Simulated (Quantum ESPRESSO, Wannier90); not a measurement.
# Wannier functions of MoS2 monolayer

```xyz
3
Lattice="3.1854 0.0000 0.0000 -1.5927 2.7587 0.0000 0.0000 0.0000 17.1032" Properties=species:S:1:pos:R:3 pbc="T T F"
Mo     0.0000     0.0000     0.0000
S     -1.5927     0.9196    -1.5516
S     -1.5927     0.9196     1.5516
```

Structure: Materials Project mp-1018809, symmetrised, not relaxed again. Method: PBEsol plane waves in Quantum ESPRESSO 7.5 (PseudoDojo norm-conserving files, 64 Ry, spinors with spin-orbit coupling), Bloch states on a 12×12×1 mesh through Γ, Wannier90 4.0.1. Density: 12×12×1 mesh, Gaussian smearing 0.01 Ry. The layer is cut from the bulk entry, unrelaxed, and repeats every 17.1 Å along c.

A tight-binding model is made by disentanglement and projection with no localisation steps (num_iter = 0), so the 22 orbitals stay atom-like: hydrogen-like Mo: d; S: p, axes along x, y, z; frozen window up to 4.92 eV relative to the valence-band maximum. It follows pw.x to 0.2 meV rms for states up to 2.6 eV relative to the valence-band maximum. Matrix elements depend on this choice of orbitals and windows.

The 30 largest hoppings ⟨m,0|H|n,R⟩ between different sites (one of each Hermitian pair; signs follow the real orbitals' lobes; the list may end inside a set of equal values):

| m | n | R | distance of the centres (Å) | t (eV) | Im t (eV) |
|---|---|---|---|---|---|
| S2 py↑ | Mo1 dyz↑ | 0 1 0 | 2.34 | -1.579 | 0.000 |
| S2 py↓ | Mo1 dyz↓ | 0 1 0 | 2.34 | -1.579 | 0.000 |
| S3 py↑ | Mo1 dyz↑ | 0 1 0 | 2.34 | 1.579 | 0.000 |
| S3 py↓ | Mo1 dyz↓ | 0 1 0 | 2.34 | 1.579 | 0.000 |
| Mo1 dxz↑ | S2 px↑ | 1 0 0 | 2.36 | -1.042 | 0.002 |
| Mo1 dxz↑ | S3 px↑ | 1 0 0 | 2.36 | 1.042 | -0.002 |
| Mo1 dxz↓ | S2 px↓ | 1 0 0 | 2.36 | -1.042 | -0.002 |
| Mo1 dxz↓ | S3 px↓ | 1 0 0 | 2.36 | 1.042 | 0.002 |
| S2 px↑ | Mo1 dxz↑ | 0 0 0 | 2.36 | -1.042 | 0.002 |
| S2 px↓ | Mo1 dxz↓ | 0 0 0 | 2.36 | -1.042 | -0.002 |
| S3 px↑ | Mo1 dxz↑ | 0 0 0 | 2.36 | 1.042 | -0.002 |
| S3 px↓ | Mo1 dxz↓ | 0 0 0 | 2.36 | 1.042 | 0.002 |
| S3 pz↑ | S2 pz↑ | 0 0 0 | 3.30 | 1.041 | 0.000 |
| S3 pz↓ | S2 pz↓ | 0 0 0 | 3.30 | 1.041 | 0.000 |
| S2 px↑ | Mo1 dxy↑ | 0 1 0 | 2.32 | 1.003 | 0.000 |
| S2 px↓ | Mo1 dxy↓ | 0 1 0 | 2.32 | 1.003 | 0.000 |
| S3 px↑ | Mo1 dxy↑ | 0 1 0 | 2.32 | 1.003 | 0.000 |
| S3 px↓ | Mo1 dxy↓ | 0 1 0 | 2.32 | 1.003 | 0.000 |
| S2 pz↑ | Mo1 dyz↑ | 0 1 0 | 2.44 | -0.998 | 0.000 |
| S2 pz↓ | Mo1 dyz↓ | 0 1 0 | 2.44 | -0.998 | 0.000 |
| S3 pz↑ | Mo1 dyz↑ | 0 1 0 | 2.44 | -0.998 | 0.000 |
| S3 pz↓ | Mo1 dyz↓ | 0 1 0 | 2.44 | -0.998 | 0.000 |
| Mo1 dxz↑ | S2 py↑ | 1 0 0 | 2.37 | -0.931 | -0.001 |
| Mo1 dxz↑ | S3 py↑ | 1 0 0 | 2.37 | 0.931 | 0.001 |
| Mo1 dxz↓ | S2 py↓ | 1 0 0 | 2.37 | -0.931 | 0.001 |
| Mo1 dxz↓ | S3 py↓ | 1 0 0 | 2.37 | 0.931 | -0.001 |
| S2 px↑ | Mo1 dyz↑ | 0 0 0 | 2.39 | 0.930 | 0.001 |
| S2 px↓ | Mo1 dyz↓ | 0 0 0 | 2.39 | 0.930 | -0.001 |
| S2 py↑ | Mo1 dxz↑ | 0 0 0 | 2.37 | 0.930 | 0.001 |
| S2 py↓ | Mo1 dxz↓ | 0 0 0 | 2.37 | 0.930 | -0.001 |
